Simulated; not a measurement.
Relaxed-ion elastic tensor of GeS in space group Pnma (No. 62; Ge on 4c, S on 4c) in GPa (Voigt order), r²SCAN in a plane-wave PAW code; density 3.97 g/cm³, 21.88 Å³ per atom.

```json
[
 {"": "1", "1": "32.0", "2": "19.8", "3": "7.9", "4": "0.0", "5": "0.0", "6": "0.0"},
 {"": "2", "1": "19.8", "2": "88.0", "3": "19.7", "4": "0.0", "5": "0.0", "6": "0.0"},
 {"": "3", "1": "7.9", "2": "19.7", "3": "31.2", "4": "0.0", "5": "0.0", "6": "0.0"},
 {"": "4", "1": "0.0", "2": "0.0", "3": "0.0", "4": "26.9", "5": "0.0", "6": "0.0"},
 {"": "5", "1": "0.0", "2": "0.0", "3": "0.0", "4": "0.0", "5": "11.7", "6": "0.0"},
 {"": "6", "1": "0.0", "2": "0.0", "3": "0.0", "4": "0.0", "5": "0.0", "6": "21.9"}
]
```

Question: Is the crystal mechanically stable?

Answer: Yes: the smallest eigenvalue of C is 11.7 GPa.

Question: Work out the Voigt, Reuss and Hill averages.

Answer: K_V = 27.3, K_R = 19.8, K_H = 23.6; G_V = 19.0, G_R = 15.9, G_H = 17.5 GPa.

Question: Give Young's modulus, Poisson's ratio, Pugh's ratio and the universal anisotropy index.

Answer: E = 9KG/(3K + G) = 42.0 GPa; ν = 0.20; K/G = 1.35 (brittle by the Pugh limit of 1.75); A_U = 5G_V/G_R + K_V/K_R − 6 = 1.35.

Question: Estimate the sound speeds and the Debye temperature.

Answer: v_l = √((K + 4G/3)/ρ) = 3430 m/s, v_t = √(G/ρ) = 2100 m/s, mean 2320 m/s; Θ = (h/k)(3n/4πV)^(1/3) v_m = 247 K.

Question: Solve the Christoffel equation for the three sound speeds along x, y, z.

Answer: Eigenvalues of C_ijkl n_j n_l equal ρv². In km/s, slowest first: x 1.72, 2.35, 2.84; y 2.35, 2.60, 4.71; z 1.72, 2.60, 2.80.

Question: How much does each axis shrink under pressure?

Answer: Linear compressibilities β_i = Σ_j S_ij (j = 1 to 3): x 25, y 0.014, z 26 per TPa.

The cell was relaxed with r²SCAN under the symmetry of its start. The volume moved by 57 % from the start of the relaxation.

Potentials: the later of the program's two PAW sets.
